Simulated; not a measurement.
ThCd2 in the AlB2-type structure

Computed with an electronic-structure code (plane waves, PAW, 420 eV cutoff): PBEsol, scalar-relativistic, no spin polarisation, Γ-centred 8×8×10 mesh, 0.05 eV Gaussian smearing; PAW files: the program's generated set soft_2.

```cif
data_structure
_symmetry_space_group_name_H-M 'P6/mmm'
_symmetry_Int_Tables_number 191
_cell_length_a 5.0090
_cell_length_b 5.0090
_cell_length_c 3.3571
_cell_angle_alpha 90.000
_cell_angle_beta 90.000
_cell_angle_gamma 120.000
_cell_volume 72.95
loop_
_atom_site_label
_atom_site_type_symbol
_atom_site_symmetry_multiplicity
_atom_site_Wyckoff_symbol
_atom_site_fract_x
_atom_site_fract_y
_atom_site_fract_z
_atom_site_occupancy
Th1 Th 1 a 0.00000 0.00000 0.00000 1
Cd1 Cd 2 d 0.33333 0.66667 0.50000 1
```

This is a trial structure made by placing the elements on a prototype's sites, so it needn't be the stable form.

The cell above was scaled in volume, and shape and atoms were relaxed at each volume within its symmetry. Energies are counted from the cell above.

| V (Å³/atom) | ΔE (meV/atom) | P from the stress (GPa) |
| --- | --- | --- |
| 23.342 | 9.83 | 3.31 |
| 23.829 | 2.40 | 1.60 |
| 24.315 | 0.00 | 0.02 |
| 24.801 | 2.20 | -1.41 |
| 25.288 | 8.56 | -2.70 |

Question: Do the energies and the pressures agree? Compare −ΔE/ΔV between neighbouring points (1 meV/Å³ = 0.1602 GPa) with the mean of their pressures.

Answer: 
```json
{"interval (Å³/atom)": "23.34 to 23.83", "−ΔE/ΔV (GPa)": "2.4", "mean P (GPa)": "2.5"}
{"interval (Å³/atom)": "23.83 to 24.32", "−ΔE/ΔV (GPa)": "0.8", "mean P (GPa)": "0.8"}
{"interval (Å³/atom)": "24.32 to 24.80", "−ΔE/ΔV (GPa)": "-0.7", "mean P (GPa)": "-0.7"}
{"interval (Å³/atom)": "24.80 to 25.29", "−ΔE/ΔV (GPa)": "-2.1", "mean P (GPa)": "-2.1"}
```
They differ by 0.04 GPa at most.

Question: What do the two routes give for V0, B0 and B0′?

Answer: A third-order Birch–Murnaghan fit of the energies: V0 = 24.32 Å³/atom, B0 = 75 GPa, B0′ = 3.7. A polynomial of P in ln V, with B = −dP/d ln V at P = 0: V0 = 24.32 Å³/atom, B0 = 75 GPa, B0′ = 3.8.

B0·V0 = 75.4 GPa × 24.32 Å³ = 11.45 eV/atom sets the scale: near the minimum ΔE ≈ ½ B0 V0 x², with x = V/V0 − 1, and a pressure of 0.8 GPa squeezes the volume by about 1 %. At the ends of the curve: x = −4.0 % predicts 9.2 meV/atom and the run gives 9.8; x = +4.0 % predicts 9.1 meV/atom and the run gives 8.6. The curve is steeper than the parabola on the compressed side and flatter on the expanded side: the bulk modulus rises with pressure.

For elements this heavy, spin–orbit coupling would shift levels and gaps; it isn't included here. The run is a metal.

Wall time of the runs with 3 atoms in the input, where recorded: PBEsol fixed-volume relaxation (4 runs), 5.2 to 6.8 s each; PBEsol single point, 12 s. They ran on 4 threads (processor not recorded). Each time covers all that its run computed. The program was a development build.
